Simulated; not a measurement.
Na₂Se (anti-fluorite, space group No. 225) under volume change, DFT-PBE with PAW potentials, scaled uniformly.

| V (Å³/atom) | E − E(relaxed) (meV/atom) | P (GPa) | gap on the k-mesh (eV) |
|---|---|---|---|
| 24.359 | 19.1 | 2.76 | 2.28 |
| 25.162 | 8.0 | 1.69 | 2.19 |
| 25.966 | 1.9 | 0.78 | 2.10 |
| 26.769 | 0.0 | 0.00 | 2.01 |
| 27.572 | 1.7 | -0.66 | 1.94 |
| 28.375 | 6.5 | -1.23 | 1.86 |
| 29.178 | 13.9 | -1.71 | 1.79 |

Problem. What does a third-order Birch–Murnaghan fit give for V₀, B₀ and B′?

Solution. V₀ = 26.77 Å³/atom, B₀ = 23.9 GPa, B′ = 4.3.

Problem. How does the gap respond to pressure near equilibrium?

Solution. dE_g/d ln V ≈ -2.7 eV, so dE_g/dP = −(dE_g/d ln V)/B₀ ≈ 110 meV/GPa (for the gap sampled on this mesh).

Space group Fm-3m (anti-fluorite). The workflow started from an entry of the Crystallography Open Database (COD). Whether it is the stable phase at ambient conditions was not checked. The PBE relaxation kept the symmetry of its start; its stability against distortions is not shown here. Spin–orbit coupling is left out wherever it is not named.

Potentials: the later of the program's two PAW sets.
